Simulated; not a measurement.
The relaxed structure here is a generated cell of GaP: the first start was made by placing the elements on the sites of a structure type, and the end was not matched to a known phase here, so it may be hypothetical. Known forms of GaP include space group No. 216.

A relaxed structure of GaP. Space group Fm-3m (No. 225), rock salt type. These are r2SCAN (plane waves to 500 eV, PAW, scalar-relativistic) values and carry that method's errors.

```xyz
2
Lattice="0.0000 2.5594 2.5594 2.5594 0.0000 2.5594 2.5594 2.5594 0.0000" Properties=species:S:1:pos:R:3 pbc="T T T"
Ga     2.5594     2.5594     2.5594
P      0.0000     0.0000     0.0000
```

For GaP, the volume per atom is 16.77 Å³ and the band gap comes out as no gap (metallic). The density of states at the Fermi level is about 0.60 states/eV/atom (0.05 eV Fermi–Dirac broadening, 16×16×16 k-mesh) and the shortest distances is Ga–P 2.56 Å. The k-mesh is 16×16×16.

Band energies at high-symmetry points (eV from the Fermi level; labels of this space group; no spin-orbit coupling), from −5 eV up to 3.3 eV:

```json
[
 {"point": "Γ", "energies": "-0.06 -0.06 -0.06 2.19"},
 {"point": "X", "energies": "-3.08 -2.91 -2.91"},
 {"point": "U", "energies": "-2.16 -0.07"},
 {"point": "K", "energies": "-2.16 -0.07"},
 {"point": "L", "energies": "0.14 0.14 3.19 3.19"},
 {"point": "W", "energies": "-4.95 -4.95 2.83"}
]
```

No spin polarisation in the result.

The run could not lose the symmetry of its start, so the end can be a saddle point.
